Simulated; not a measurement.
LaScHO$_{2}$:
```yaml
crystal:
  lattice:
    - [4.13645, 0.00000, 0.00000]
    - [0.00000, 4.13645, 0.00000]
    - [0.00000, 0.00000, 3.74530]
  atoms:
    - { symbol: La, position: [0.50000, 0.50000, 0.50000] }
    - { symbol: Sc, position: [0.00000, 0.00000, 0.00000] }
    - { symbol: O, position: [0.50000, 0.00000, 0.00000] }
    - { symbol: O, position: [0.00000, 0.50000, 0.00000] }
    - { symbol: H, position: [0.00000, 0.00000, 0.50000] }
```

Relaxed with r²SCAN. Special points in fractions of this cell's reciprocal vectors: Γ (0.000, 0.000, 0.000); X (0.000, 0.500, 0.000); M (0.500, 0.500, 0.000); Z (0.000, 0.000, 0.500); R (0.000, 0.500, 0.500); A (0.500, 0.500, 0.500).

Problem. List the band energies nearest the Fermi level at these points for plane-wave PAW r²SCAN with spin–orbit coupling.

Solution. In eV from the Fermi level; about four levels below and three above (degenerate sets whole), none deeper than 8.9 eV; points with the same levels are listed once.

```csv
k,below,above
Γ,-4.50 -4.50 -0.28 -0.28,0.10 0.10 0.55 0.55
X,-5.28 -5.28 -0.40 -0.40,0.66 0.66 0.83 0.83
M,-6.26 -6.26 -4.51 -4.51,0.71 0.71 0.75 0.75
Z,-4.48 -4.48 -3.47 -3.47,0.00 0.00 0.03 0.03
R,-4.05 -4.05 -1.26 -1.26,0.79 0.79 1.00 1.00
A,-5.68 -5.68 -4.40 -4.40,0.80 0.80 0.89 0.89
```

Space group P4/mmm. The start of the workflow was typed in or built on a structure type; neither database checked (COD, Materials Project) lists it. Whether it is the stable phase at ambient conditions was not checked. The r²SCAN relaxation kept the symmetry of its start; its stability against distortions is not shown here. No spin polarisation was allowed. With an odd number of electrons in the cell and no spin polarisation, the count alone makes it a metal.

Potentials: the earlier of the program's two PAW sets. The files were generated under PBE; for other functionals the program regenerates the frozen cores, and for LDA and PBEsol the local potential too.
